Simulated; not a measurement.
BeF$_{2}$:
```cif
data_Be3F6
_chemical_formula_sum 'Be3 F6'
_space_group_name_H-M_alt 'P3121'
_space_group_IT_number 152
_space_group_name_Hall 'P 31 2"'
_cell_length_a 4.75655
_cell_length_b 4.75655
_cell_length_c 5.20601
_cell_angle_alpha 90.000
_cell_angle_beta 90.000
_cell_angle_gamma 120.000
loop_
_atom_site_label
_atom_site_type_symbol
_atom_site_symmetry_multiplicity
_atom_site_Wyckoff_symbol
_atom_site_fract_x
_atom_site_fract_y
_atom_site_fract_z
_atom_site_occupancy
Be1 Be 3 a 0.53018 0.53018 0.00000 1
F1 F 6 c 0.41512 0.26791 0.21428 1
```

Relaxed at zero pressure with the unnamed program at the PBEsol level (PAW).

Task: The volume is lowered by 6 % and shape and atoms relax at that volume. What pressure results, and how do the axes share the change?

Result: 1.4 GPa; a -2.2 %, b -2.2 %, c -1.8 %; the energy rises by 3 meV/atom.

Task: The gap sampled on the k-mesh is 8.38 eV before. And after?

Result: 8.57 eV.

Task: Give the new structure.

Result: 
Space group P3₁21 (No. 152); a = b = 4.653 Å, c = 5.114 Å, α = β = 90.00°, γ = 120.00°

| atom | site | symmetry | x | y | z |
|---|---|---|---|---|---|
| Be | 3a | .2. | 0.5391 | 0.5391 | 0.0000 |
| F | 6c | 1 | 0.4102 | 0.2823 | 0.2260 |

The phase is kept; no other phase was compared at this pressure.

Space group P3_121. The first step of the workflow began from a Materials Project structure, measured or hypothetical; the Crystallography Open Database files this formula in space group No. 152, but the cells were not matched. Whether it is the stable phase at ambient conditions was not checked. Symmetry was held in the PBEsol relaxation; its stability against distortions is not shown here.

Potentials: the earlier of the program's two PAW sets. The files were generated under PBE; for other functionals the program regenerates the frozen cores, and for LDA and PBEsol the local potential too.
